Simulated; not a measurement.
TiAs$_{4}$Si$_{2}$:
```xyz
7
Lattice="3.6729 0.0000 0.0000 -1.8364 3.1808 0.0000 0.0000 0.0000 46.0000" Properties=species:S:1:pos:R:3 pbc="T T F"
As     0.0000     2.1205    18.1863
Si     1.8364     1.0603    19.2439
As     1.8364     1.0603    21.5516
Ti     0.0000     0.0000    23.0000
As     0.0000     2.1205    24.4484
Si     0.0000     2.1205    26.7561
As     1.8364     1.0603    27.8137
```
Free-standing layer in the xy plane with vacuum along z and no interaction between images.

Relaxed with r²SCAN+D4.

Problem. Tabulate the total density of states from r²SCAN+D4 in a plane-wave PAW code.

Solution. States/eV per cell of 7 atoms, means over 0.25 eV bins, energy of the bin centre from the Fermi level.

| E (eV) | total |
|---|---|
| -7.85 | 1.40 |
| -7.60 | 1.18 |
| -7.35 | 1.10 |
| -7.10 | 1.86 |
| -6.85 | 1.79 |
| -6.60 | 0.40 |
| -6.35 | 0.42 |
| -6.10 | 0.51 |
| -5.85 | 1.27 |
| -5.60 | 0.51 |
| -5.35 | 1.77 |
| -5.10 | 3.46 |
| -4.85 | 3.20 |
| -4.60 | 4.87 |
| -4.35 | 3.88 |
| -4.10 | 2.93 |
| -3.85 | 4.72 |
| -3.60 | 3.81 |
| -3.35 | 4.54 |
| -3.10 | 4.40 |
| -2.85 | 4.37 |
| -2.60 | 3.17 |
| -2.35 | 5.99 |
| -2.10 | 6.17 |
| -1.85 | 8.31 |
| -1.60 | 5.67 |
| -1.35 | 2.55 |
| -1.10 | 1.23 |
| -0.85 | 1.50 |
| -0.60 | 1.20 |
| -0.35 | 0.65 |
| -0.10 | 1.20 |
| 0.15 | 1.76 |
| 0.40 | 3.13 |
| 0.65 | 2.33 |
| 0.90 | 0.60 |
| 1.15 | 2.12 |
| 1.40 | 8.39 |
| 1.65 | 7.98 |
| 1.90 | 3.03 |
| 2.15 | 5.39 |
| 2.40 | 5.41 |
| 2.65 | 5.79 |
| 2.90 | 4.78 |
| 3.15 | 6.44 |
| 3.40 | 2.37 |
| 3.65 | 2.61 |
| 3.90 | 3.26 |
| 4.15 | 4.16 |
| 4.40 | 3.87 |
| 4.65 | 5.39 |

Space group P-3m1 (MA2Z4 (octahedral core, outer Z over the far inner Z)-type). The layer was typed in or built on a layer type; whether it exists free-standing was not checked. The r²SCAN+D4 relaxation kept the symmetry of its start; its stability against distortions is not shown here. The run is not spin-polarised. Spin–orbit coupling is left out wherever it is not named.

Potentials: the later of the program's two PAW sets.
